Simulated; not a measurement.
Problem. Write an input for a single-point calculation of CmGe3 with PBE (scalar-relativistic), a cutoff of 420 eV (density cutoff 4 times that), a Γ-centred 4×4×4 mesh and Gaussian smearing of 0.05 eV, with collinear spin, starting moments 7.00, 0.00, 0.00, 0.00 μB on the atoms in order. Forces, stress and eigenvalues are wanted, and also Löwdin populations. The structure:
```
Cm Ge
1.0
     4.6470285868    0.0000000000    0.0000000000
     0.0000000000    4.6470285868    0.0000000000
     0.0000000000    0.0000000000    4.6470285868
Cm Ge
1 3
Direct
  0.0000000000 0.0000000000 0.0000000000
  0.0000000000 0.5000000000 0.5000000000
  0.5000000000 0.5000000000 0.0000000000
  0.5000000000 0.0000000000 0.5000000000
```

Solution. 
```yaml
crystal:
  lattice:
    - [4.6470285868, 0.0, 0.0]
    - [0.0, 4.6470285868, 0.0]
    - [0.0, 0.0, 4.6470285868]
  atoms:
    - { symbol: Cm, position: [0.0, 0.0, 0.0], spin: 7.0 }
    - { symbol: Ge, position: [0.0, 0.5, 0.5] }
    - { symbol: Ge, position: [0.5, 0.5, 0.0] }
    - { symbol: Ge, position: [0.5, 0.0, 0.5] }
basis:
  ecutwfc: 420
  ecutrho_ratio: 4
kpoints:
  mp_grid: { grid: [4, 4, 4] }
hamiltonian:
  xc: pbe
scf:
  occupations: { method: gaussian, width: 0.05 }
output:
  forces: true
  stress: true
  eigenvalues: true
  populations: true
magnetization:
  spin_polarized: true
```

Launched as:
```sh
dft run input.yaml --threads 2 --pin off --max-ram 3072MiB --backend cpu --events-out ev --progress --plain --runs-dir out
```

Run as written, it has 60 valence electrons, 1935 plane waves at Γ, 48 symmetry operations and 10 irreducible k-points; it took 11 SCF iterations in all. Cost: 8.8 s on 2 threads of Arm Neoverse N1, with other jobs on the host, peak memory 0.48 GiB.

The structure was built from a prototype; whether the compound forms in it isn't claimed.
